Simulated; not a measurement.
## Calculated electric field gradients for Bi₂Te₂Pb₄S₅

The cell is a COD entry (perhaps calculated rather than measured), its atoms then relaxed with PBE in this cell.

```yaml
crystal:
  lattice:
    - [2.12239, 1.22536, 23.81981]
    - [-2.12239, 1.22536, 23.81981]
    - [0.00000, -2.45072, 23.81981]
  atoms:
    - { symbol: Bi, position: [0.54635, 0.54635, 0.54635] }
    - { symbol: Bi, position: [0.45365, 0.45365, 0.45365] }
    - { symbol: Te, position: [0.85451, 0.85451, 0.85451] }
    - { symbol: Te, position: [0.14549, 0.14549, 0.14549] }
    - { symbol: Pb, position: [0.92807, 0.92807, 0.92807] }
    - { symbol: Pb, position: [0.07193, 0.07193, 0.07193] }
    - { symbol: Pb, position: [0.30937, 0.30937, 0.30937] }
    - { symbol: Pb, position: [0.69063, 0.69063, 0.69063] }
    - { symbol: S, position: [0.23760, 0.23760, 0.23760] }
    - { symbol: S, position: [0.76240, 0.76240, 0.76240] }
    - { symbol: S, position: [0.61877, 0.61877, 0.61877] }
    - { symbol: S, position: [0.38123, 0.38123, 0.38123] }
    - { symbol: S, position: [0.00000, 0.00000, 0.00000] }
```

Atoms are numbered from 1 in the order listed; like atoms form one site, named after its first atom.

Method: Kohn–Sham DFT, r2SCAN, plane waves and PAW, scalar-relativistic, 500 eV cutoff, Γ-centred 8×8×8 k-points, Fermi–Dirac smearing 0.02 eV.

Conventions: |V_zz| ≥ |V_yy| ≥ |V_xx|, η = (V_xx − V_yy)/V_zz, C_Q = eQV_zz/h. Directions are in the Cartesian axes of the cell vectors above, for the atom listed; none is given where the gradient is under 0.02 or η is above 0.95.

Task: Which values are expected at the nuclei?

Result: 

```tsv
site	first atom	first shell	V_zz (10²¹ V/m²)	η	direction of V_zz (x, y, z)
Bi	1	3 S at 3.02 Å, 3 Te at 3.04 Å	-0.44	0.00	0.00 0.00 1.00
Te	3	3 Bi at 3.04 Å	0.92	0.00	0.00 0.00 1.00
Pb5	5	6 S at 2.98–2.99 Å	0.42	0.00	0.00 0.00 1.00
Pb7	7	6 S at 2.99 Å	0.33	0.00	0.00 0.00 1.00
S9	9	3 Pb at 2.98 Å, 3 Bi at 3.02 Å	0.18	0.00	0.00 0.00 1.00
S11	11	6 Pb at 2.99 Å	-0.21	0.00	0.00 0.00 1.00
S13	13	6 Pb at 2.99 Å	-0.22	0.00	0.00 0.00 1.00
```

An axis of threefold or higher order runs through Bi, Te, Pb5, Pb7, S9 and S11 and others, so V_zz lies along it and η is zero.

Spin–orbit coupling is left out, which by the program's warning shifts gradients at and beside heavy atoms such as Bi and Pb by some per cent, and by up to a factor of two. With a gap of 0.7 eV on this mesh, small gradients can still move by 0.1 × 10²¹ V/m² or more as the k-mesh gets denser.

Hardware: 1 thread of Arm Neoverse N1 (aarch64; 8 cores open to the job, memory cap 3.0 GiB, no GPU), a shared host with a load of 0.5 a core. Wall time 11 min, CPU time 11 min, peak memory 2.4 GiB.
